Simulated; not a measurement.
**Question.** Free-standing sheets of Sb, polar puckered (GeS)-type layer and C2Si, buckled pentagonal (penta-graphene)-type layer are relaxed with the unnamed program at the PBE level (PAW). Aligned at the vacuum level, what band offsets and what type of junction result?

**Answer.** Sb: VBM -3.79, CBM -3.69 eV; C2Si: VBM -5.28, CBM -3.90 eV. Valence offset 1.50 eV (Sb higher), conduction offset 0.21 eV (C2Si lower): type III (broken gap).

Natural alignment of Kohn–Sham levels: no interface dipole, strain or quasiparticle shift.

All cells were relaxed under the symmetry of their starts (and spin orders); stability against distortions was not tested throughout. Spin–orbit coupling is left out wherever it is not named. Constructed layers (a layer type filled with these elements): Sb, polar puckered (GeS)-type layer; C2Si, buckled pentagonal (penta-graphene)-type layer.

Potentials: the later of the program's two PAW sets.
